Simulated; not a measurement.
In PBE in a plane-wave PAW code, ZrGe$_{2}$ in the orthorhombic phase (Cmcm; Ge on 4c, Zr on 4c, Ge on 4c) relaxes to a = 3.846 Å, b = 15.131 Å, c = 3.809 Å. Against the elements it lies at -609 meV/atom, with no fitted shifts.

Electronic character: metallic (no gap).

An equation-of-state fit gives a bulk modulus of 107 GPa.

The workflow started from an entry of the Crystallography Open Database (COD). Its standing as an ambient phase is unchecked. Symmetry was held in the PBE relaxation; whether a distortion lowers the energy is not shown. No spin polarisation was allowed. The references are the lowest solids computed at this level, not always the standard phases. Spin–orbit coupling is left out wherever it is not named.

Potentials: the later of the program's two PAW sets.
